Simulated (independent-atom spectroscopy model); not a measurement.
**X-ray reflectivity of La₂O₃ / Si**

Simulated: specular X-ray reflectivity by Parratt recursion with Névot-Croce roughness and Henke factors; no beam divergence or background; θ is the grazing angle of incidence, not 2θ. Photon energy 6930.3 eV; layers from the top.

| layer | density (g/cm³) | thickness (nm) | roughness of its top (nm) |
| --- | --- | --- | --- |
| La₂O₃ | 6.08 | 8.14 | 0.98 |
| Si | 2.33 | substrate | 0.26 |

(θ (°), log₁₀ R): (0.100, -0.05), (0.150, -0.08), (0.200, -0.11), (0.250, -0.18), (0.300, -0.36), (0.350, -0.52), (0.400, -0.70), (0.450, -0.91), (0.500, -1.17), (0.550, -1.47), (0.600, -1.84), (0.650, -2.31), (0.700, -2.93), (0.750, -3.49), (0.800, -3.19), (0.850, -2.93), (0.900, -2.83), (0.950, -2.82), (1.000, -2.88), (1.050, -3.00), (1.100, -3.18), (1.150, -3.43), (1.200, -3.76), (1.250, -4.23), (1.300, -4.85), (1.350, -4.84), (1.400, -4.45), (1.450, -4.23), (1.500, -4.13), (1.550, -4.11), (1.600, -4.14), (1.650, -4.22), (1.700, -4.34), (1.750, -4.49), (1.800, -4.66), (1.850, -4.81), (1.900, -4.92), (1.950, -4.96), (2.000, -4.97), (2.050, -4.96), (2.100, -4.95), (2.150, -4.97), (2.200, -5.00), (2.250, -5.05), (2.300, -5.12), (2.350, -5.18), (2.400, -5.25), (2.450, -5.31), (2.500, -5.37), (2.550, -5.41), (2.600, -5.45), (2.650, -5.49), (2.700, -5.53), (2.750, -5.56), (2.800, -5.60), (2.850, -5.65), (2.900, -5.69), (2.950, -5.73), (3.000, -5.78), (3.050, -5.82)

The reflectivity stays below one half from 0.3° on. Away from its ends the grid shows 2 minima deeper than 0.02 in log₁₀ R, and log₁₀ R is -5.8 at 3.05°.
